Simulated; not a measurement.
**Is this Ba₃S₄ stable against decomposition?**

These are results of DFT PBE, scalar-relativistic, plane waves, PAW, not measurements. All cells share a 420 eV cutoff and Γ-centred k meshes spaced at most about 0.3 Å⁻¹ (about 0.25 or finer for metals, 2π included). No spin polarisation.

Formation energies are uncorrected and refer to the elements' standard structures at the same level.

Temperature and zero-point effects are left out. A magnetic state wasn't ruled out in cells without spin, among them Ba3S4 Pm-3m. The reference form of S is held partly by dispersion forces, which this level lacks.

The competitors are the elements and 3 reference phases of this chemical system (from databases or known types: BaS, BaS2, BaS3), relaxed at the same level; other known phases may be missing.

The candidate was reached from: ordered vacancies on the cation sites of rock salt.

```
Ba S
1.0
     6.36863    0.00000    0.00000
     0.00000    6.36863    0.00000
     0.00000    0.00000    6.36863
Ba S
3 4
Direct
  0.50000 0.00000 0.00000
  0.00000 0.50000 0.00000
  0.00000 0.00000 0.50000
  0.00000 0.50000 0.50000
  0.50000 0.00000 0.50000
  0.50000 0.50000 0.00000
  0.00000 0.00000 0.00000
```

The lowest competing mixture at this composition:

| phase | space group | source | share of atoms | ΔE_f (eV/atom) |
| --- | --- | --- | --- | --- |
| BaS2 | C2/c (No. 15) | COD | 0.4286 | -1.459 |
| BaS | Fm-3m (No. 225) | textbook type | 0.5714 | -2.133 |

Problem. What are the hull's energy here, the candidate's formation energy and its margin?

Solution. The hull lies at -1.844 eV/atom, the weighted sum of the last column. The candidate has -1.398 eV/atom, which is 0.45 eV/atom above it. The candidate matches no cell in the subsets of the Crystallography Open Database and the Materials Project at hand. The margin is far too high for a likely synthesis.
